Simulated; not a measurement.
# BiTe2O: competing structures

All numbers below come from DFT PBE, scalar-relativistic, plane waves, PAW. All cells share a 420 eV cutoff and Γ-centred k meshes spaced at most about 0.3 Å⁻¹ (about 0.25 or finer for metals, 2π included). No spin polarisation.

The zero of energy is the elements' standard structures at the same level (O₂ as a molecule); no fitted shifts are applied.

All energies are static (0 K, no zero-point motion). The comparison covers the computed candidates alone. The k mesh leaves some 4 meV/atom of noise in the energy of each metallic cell. Weakly bound directions are ill-defined at this level, which has no dispersion term (P4/nmm at 25.9 Å³/atom, I4/mmm, Pmc2_1), and this can change margins and order among such cells. These runs have no spin–orbit coupling, which can matter for Bi and Te. In Imm2, Immm, P3m1 an odd number of electrons in the primitive cell allows no gap without spin; a larger cell or a magnetic state could open one. The reference form of Te is held partly by dispersion forces, which this level lacks.

Invented guesses were relaxed alike, and ends that match in structure were merged. ΔE counts from the first row. Coordination counts O or Te atoms around Bi (for each partner element, those within 1.25 times its shortest distance or 1.15 times the sum of covalent radii, where it is the nearest in units of that sum or under 1.3; a plus sign parts groups by distance over the sum of covalent radii). The ends were matched against large subsets of the Crystallography Open Database and the Materials Project, so a missing match doesn't prove that a structure is unreported.

```tsv
#	reached from	type and space group	atoms	Å³/atom	coordination	ΔE (meV/atom)	gap on mesh (eV)	in databases
1	a cell proposed by chemical analogy	P4/nmm (No. 129)	8	25.9	Bi 8	0	0.00	no match
2	a cell proposed by chemical analogy	P4/nmm (No. 129)	8	25.4	Bi 8+1	66	0.00	no match
3	a cell proposed by chemical analogy	I4/mmm (No. 139)	8	26.3	Bi 8+1	69	0.00	no match
4	YErNi2 type (Pmc2_1)	Pmc2_1 (No. 26)	8	29.7	Bi 6	202	0.00	no match
5	random cell	Imm2 (No. 44)	4	27.1	Bi 1+9	216	0.00	no match
6	random cell	Immm (No. 71)	4	27.6	Bi 2+4+4	234	0.00	no match
7	random cell	P3m1 (No. 156)	4	27.5	Bi 7	239	0.00	no match
8	HoAgTe2 type (P-42_1m)	P-42_1m (No. 113)	8	27.2	Bi 8	287	0.00	no match
```

The lowest: Space group P4/nmm (No. 129), tetragonal, a = 3.919 Å, c = 13.493 Å. Around Bi lie 4 O at 2.34 Å and 4 Te at 3.47 Å; around Te on its first site lie 4 Te at 3.07 Å and 9 Te at 3.88–4.04 Å; Te on its second site is surrounded by 4 Bi at 3.47 Å, 9 Te at 3.88–4.04 Å and 4 O at 3.90 Å; O is surrounded by 4 Bi at 2.34 Å, 4 O at 2.77 Å and 4 Te at 3.90 Å. Its energy over the elements is −0.37 eV/atom. It lies below the elements, which doesn't yet make it stable against other compounds or structures. An observed structure of this formula, if there is one, may be missing.

Space group P4/nmm:1 (No. 129). a = 3.919 Å, b = 3.919 Å, c = 13.493 Å, α = 90.00°, β = 90.00°, γ = 90.00°
| atom | site | symmetry | x | y | z |
| --- | --- | --- | --- | --- | --- |
| Bi | 2c | 4mm | 0.0000 | 0.5000 | 0.9049 |
| Te | 2c | 4mm | 0.5000 | 0.0000 | 0.4508 |
| Te | 2c | 4mm | 0.5000 | 0.0000 | 0.7505 |
| O | 2a | -4m2 | 0.5000 | 0.5000 | 0.0000 |

The second: Space group P4/nmm (No. 129), tetragonal, a = 4.216 Å, c = 11.424 Å. Bi is surrounded by 4 O at 2.41 Å, 4 Te at 3.48 Å, 4 Bi at 3.80 Å and 1 Te at 4.15 Å; Te on a site of symmetry -4m2 has 4 Te at 2.98 Å and 4 Te at 3.46 Å; Te on a site of symmetry 4mm has 4 Te at 3.46 Å, 4 Bi at 3.48 Å and 4 O at 3.64 Å; O has 4 Bi at 2.41 Å, 4 O at 2.98 Å and 4 Te at 3.64 Å. Counting O or Te atoms around Bi, the first has Bi 8 and the second has Bi 8+1. The second holds Te–Te nets (shortest 2.98 Å); in the first the shortest Te–Te distance is 3.07 Å, near bonding range too. Cells relaxed within their symmetry can be saddle points.

```
Bi Te O
1.0
     4.21627    0.00000    0.00000
     0.00000    4.21627    0.00000
     0.00000    0.00000   11.42362
Bi Te O
2 4 2
Direct
  0.00000 0.50000 0.89693
  0.50000 0.00000 0.10307
  0.50000 0.50000 0.50000
  0.00000 0.00000 0.50000
  0.50000 0.00000 0.74016
  0.00000 0.50000 0.25984
  0.50000 0.50000 0.00000
  0.00000 0.00000 0.00000
```

Some candidate types were left out of the draw beforehand, so a known form may be missing.
